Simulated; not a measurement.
AlCo:
```
AlCo
1.0
    2.85198     0.00000     0.00000
    0.00000     2.85198     0.00000
    0.00000     0.00000     2.85198
Al Co
1 1
Direct
  0.00000   0.00000   0.00000
  0.50000   0.50000   0.50000
```

Relaxed with PBE.

Q: Decompose the optical modes at the zone centre into irreducible representations, and say which are infrared and Raman allowed.

A: Point group m-3m: Γ_opt = T1u. Infrared: T1u. Raman: none.

Q: Assign frequencies (DFPT, PBE in a plane-wave PAW code).

A: T1u 326 cm⁻¹.

Space group Pm-3m (CsCl type). The PBE relaxation kept the symmetry of its start; phonons on a q-mesh show no instability. The run is not spin-polarised. As this level gives no gap, phonon frequencies hold no LO–TO term and depend on the k-mesh and smearing (Fermi–Dirac, 0.1 eV here).

Potentials: the later of the program's two PAW sets.
